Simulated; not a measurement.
HfO$_{2}$ in space group P4_2/nmc (No. 137; Hf on 2a, O on 4d) under volume change, plane-wave PAW PBE, shape and atoms relaxed at each volume.

```
V (Å³/atom)  E − E(relaxed) (meV/atom)  P (GPa)  gap on the k-mesh (eV)
-----------  -------------------------  -------  ----------------------
10.373                            60.3    20.92                    4.54
10.715                            24.9    12.53                    4.61
11.057                             5.8     5.63                    4.68
11.399                             0.0    -0.01                    4.68
11.741                             5.0    -4.51                    4.68
12.083                            18.6    -8.05                    4.70
12.425                            38.7   -10.75                    4.72
```

Task: What does a third-order Birch–Murnaghan fit give for V₀, B₀ and B′?

Result: V₀ = 11.40 Å³/atom, B₀ = 165 GPa, B′ = 6.3.

This is a known high-temperature phase of the composition, computed here at zero temperature. The PBE relaxation kept the symmetry of its start; whether a distortion lowers the energy is not shown. No spin polarisation was allowed. Spin–orbit coupling is left out wherever it is not named.

Potentials: the later of the program's two PAW sets.
